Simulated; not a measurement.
P:
```
P
1.0
    3.28940     0.00000     0.00000
    0.00000     4.54958     0.00000
    0.00000     0.00000    42.00000
P
8
Cartesian
  0.00000   3.01076  19.28220
  1.64470   1.53883  19.28220
  0.00000   3.81565  17.18789
  1.64470   0.73393  17.18789
  0.00000   0.73393  24.81211
  1.64470   3.81565  24.81211
  0.00000   1.53883  22.71780
  1.64470   3.01076  22.71780
```
The layer is periodic in x and y and isolated along z.

Relaxed with r²SCAN+D4.

All from the unnamed program at the r²SCAN+D4 level (PAW), unless another level is named. Give the electron affinity (Kohn–Sham).

4.64 eV.

Predict the band gap.

0.25 eV (direct).

Give the HSE06 gap on the r²SCAN+D4 cell.

0.70 eV.

Next, the hole effective mass, in the valley at Γ?

14 along x, 0.17 along y (mₑ).

And the electron effective mass, in the valley at Γ?

1.2 along x, 0.11 along y (mₑ).

Space group Pccm (bilayer, started shifted by b/2). The layer was typed in or built on a layer type; whether it exists free-standing was not checked. Symmetry was held in the r²SCAN+D4 relaxation; its stability against distortions is not shown here.

Potentials: the later of the program's two PAW sets.
